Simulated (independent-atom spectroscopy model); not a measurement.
X-ray reflectivity of ZrO₂ / LiNbO₃ / NiO / Nb₂O₅ / Si

Calculated: specular X-ray reflectivity by Parratt recursion with Névot-Croce roughness and Henke factors; no beam divergence or background; θ is the grazing angle of incidence, not 2θ. Photon energy 8047.8 eV; layers from the top.

| layer | density (g/cm³) | thickness (nm) | roughness of its top (nm) |
| --- | --- | --- | --- |
| ZrO₂ | 5.05 | 6.15 | 0.69 |
| LiNbO₃ | 3.96 | 19.9 | 0.42 |
| NiO | 6.12 | 25.5 | 0.9 |
| Nb₂O₅ | 4.34 | 1.78 | 0.4 |
| Si | 2.33 | substrate | 0.19 |

```
θ (°)  log₁₀ R
 0.07    -0.01
 0.09    -0.01
 0.11    -0.01
 0.13    -0.02
 0.15    -0.02
 0.17    -0.03
 0.19    -0.03
 0.21    -0.04
 0.23    -0.05
 0.25    -0.06
 0.27    -0.09
 0.29    -0.24
 0.31    -0.74
 0.33    -0.18
 0.35    -0.54
 0.37    -1.13
 0.39    -1.59
 0.41    -1.08
 0.43    -0.85
 0.45    -1.32
 0.47    -1.71
 0.49    -1.46
 0.51    -2.01
 0.53    -2.39
 0.55    -1.64
 0.57    -1.70
 0.59    -2.28
 0.61    -2.30
 0.63    -2.11
 0.65    -2.53
 0.67    -4.19
 0.69    -2.51
 0.71    -2.40
 0.73    -2.86
 0.75    -3.25
 0.77    -2.81
 0.79    -2.94
 0.81    -4.22
 0.83    -3.35
 0.85    -2.90
 0.87    -3.04
 0.89    -3.52
 0.91    -3.29
 0.93    -3.12
 0.95    -3.44
 0.97    -4.32
 0.99    -3.48
 1.01    -3.21
 1.03    -3.34
 1.05    -3.58
```

The reflectivity stays below one half from 0.35° on. Away from its ends the grid shows 10 minima deeper than 0.02 in log₁₀ R, and log₁₀ R is -3.6 at 1.05°.
